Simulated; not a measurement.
ZrO₂:
Space group Pca2₁ (No. 29); a = 5.2867 Å, b = 5.0722 Å, c = 5.0978 Å, α = β = γ = 90.00°

```
atom  site  symmetry       x       y       z
----  ----  --------  ------  ------  ------
Zr      4a         1  0.4695  0.7336  0.2488
O       4a         1  0.2708  0.4637  0.0001
O       4a         1  0.6341  0.0677  0.1071
```

Relaxed with r²SCAN.

Question: Decompose the optical modes at the zone centre into irreducible representations, and say which are infrared and Raman allowed.

Answer: Point group mm2: Γ_opt = 8A1 + 9A2 + 8B1 + 8B2. Infrared: A1, B1, B2. Raman: A1, A2, B1, B2.

Question: Assign frequencies (DFPT, DFT-r²SCAN with PAW potentials; without the LO–TO term).

Answer: A1 121, B1 166, A2 168, A2 183, A1 186, B2 187, A2 193, B2 228, B1 251, A1 286, B1 290, B2 302, A2 305, A1 316, B2 330, B1 341, A1 352, A1 375, B1 389, B2 389, A2 392, A1 444, B1 462, A2 468, B2 509, B2 536, A2 562, A1 564, B1 612, A2 632, A2 663, B1 680, B2 724 cm⁻¹.

Subscripts of B labels follow the axes of the standard setting.

Space group Pca2_1. Symmetry was held in the r²SCAN relaxation. The run is not spin-polarised.

Potentials: the earlier of the program's two PAW sets. The files were generated under PBE; for other functionals the program regenerates the frozen cores, and for LDA and PBEsol the local potential too.
